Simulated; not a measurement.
Yb (fcc (Cu type), Fm-3m) under volume change, the unnamed program at the PBEsol level (PAW), scaled uniformly.

```tsv
V (Å³/atom)	E − E(relaxed) (meV/atom)	P (GPa)
29.627	19.7	2.31
30.604	8.3	1.43
31.580	2.0	0.67
32.557	0.0	0.00
33.534	1.8	-0.59
34.511	7.0	-1.11
35.487	15.2	-1.57
```

What does a third-order Birch–Murnaghan fit give for V₀, B₀ and B′?

V₀ = 32.56 Å³/atom, B₀ = 21.0 GPa, B′ = 3.3.

The PBEsol relaxation kept the symmetry of its start. The workflow began spin-polarised and lost its moments. The volume lies over 15 % below that of the usual cell of this phase: another minimum, or an error of the functional. The 4f shell is in the valence. No Hubbard U is applied. Spin–orbit coupling is left out wherever it is not named.

Potentials: the later of the program's two PAW sets.
